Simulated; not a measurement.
MgAlF$_{5}$:
```
MgAlF5
1.0
   -1.75744     3.06313     3.67374
    1.75744    -3.06313     3.67374
    1.75744     3.06313    -3.67374
Mg Al F
1 1 5
Cartesian
  0.00000   0.00000   0.00000
  0.00000   0.00000   3.67374
  0.00000   0.00000   1.89237
  0.00000   0.00000   5.45512
  0.00000   3.06313   0.00000
  1.75744   1.23819   0.00000
  0.00000   1.82494   3.67374
```

Relaxed with r²SCAN.

Task: Give the Bader charges and basin volumes of the independent atoms, the unnamed program at the r²SCAN level (PAW).

Result: 

```tsv
atom	Bader charge (e)	Bader volume (Å³)
Mg1	+1.81	5.0
Al2	+2.65	2.9
F3	-0.89	15.2
F5	-0.90	12.9
F6	-0.90	13.9
```

Space group Immm. The workflow started from an entry of the Crystallography Open Database (COD). Whether it is the stable phase at ambient conditions was not checked. The cell was relaxed with r²SCAN under the symmetry of its start; its stability against distortions is not shown here.

Potentials: the later of the program's two PAW sets.
